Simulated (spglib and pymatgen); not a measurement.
SiMo3: a form to analyse

Data:

```cif
data_Mo6Si2
_chemical_formula_sum 'Si2 Mo6'
_space_group_name_H-M_alt 'P 1'
_space_group_IT_number 1
_cell_length_a 4.88970
_cell_length_b 4.88970
_cell_length_c 4.88970
_cell_angle_alpha 90.000
_cell_angle_beta 90.000
_cell_angle_gamma 90.000
loop_
_space_group_symop_operation_xyz
  'x, y, z'
loop_
_atom_site_label
_atom_site_type_symbol
_atom_site_fract_x
_atom_site_fract_y
_atom_site_fract_z
_atom_site_occupancy
Si1 Si 0.50000 0.50000 0.50000 1
Si2 Si 0.00000 0.00000 0.00000 1
Mo1 Mo 0.00000 0.50000 0.25000 1
Mo2 Mo 0.00000 0.50000 0.75000 1
Mo3 Mo 0.25000 0.00000 0.50000 1
Mo4 Mo 0.75000 0.00000 0.50000 1
Mo5 Mo 0.50000 0.25000 0.00000 1
Mo6 Mo 0.50000 0.75000 0.00000 1
```

Find the space group, the conventional cell and the occupied Wyckoff positions.

Cubic, point group m-3m, Pearson symbol cP8, A15 (Cr3Si type) structure; the primitive cell holds 8 atoms. Sites, in one of the equivalent choices of origin:

Space group Pm-3n (No. 223); a = b = c = 4.8897 Å, α = β = γ = 90.00°

```json
[
 {"atom": "Si", "site": "2a", "symmetry": "m-3.", "x": "0.0000", "y": "0.0000", "z": "0.0000"},
 {"atom": "Mo", "site": "6c", "symmetry": "-4m.2", "x": "0.0000", "y": "0.5000", "z": "0.2500"}
]
```

Structure: Materials Project mp-1275, relaxed with DFT. (spglib and pymatgen; tolerance 0.01 Å.)
